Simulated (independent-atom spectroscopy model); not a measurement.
# Microprobe k-ratios of Zr₃Sn

Material: Zr₃Sn, density 7.302 g/cm³ (from a cell in the Crystallography Open Database). Simulated microprobe data: single-scattering Monte Carlo (8000 tracks, Dirac elastic cross sections, Joy-Luo stopping), k-ratios against notional pure-element standards, absorption on the way out, no fluorescence or Coster-Kronig feeding. H to Be give no line.

Input settings:

```yaml
task: "epma"
elements: ["Zr", "Sn"]
counts: [3, 1]
density: 7.302   # g/cm^3
beam_energy: 20.0   # keV
take_off_angle: 52.5   # deg
```

Beam 20 keV at normal incidence, take-off angle 52.5°.

```
 line  mass share (%)  k-ratio  k / mass fraction  escaping fraction  mean depth (nm)
Zr Lα            69.7    0.656               0.94               0.72              380
Sn Lα            30.3    0.246               0.81               0.74              360
```

Run: 0.80 s of CPU time on 1 thread of Intel(R) Xeon(R) Processor @ 2.60GHz (shared host), peak memory 0.87 GiB. The time includes the standards where they had not yet been cached.
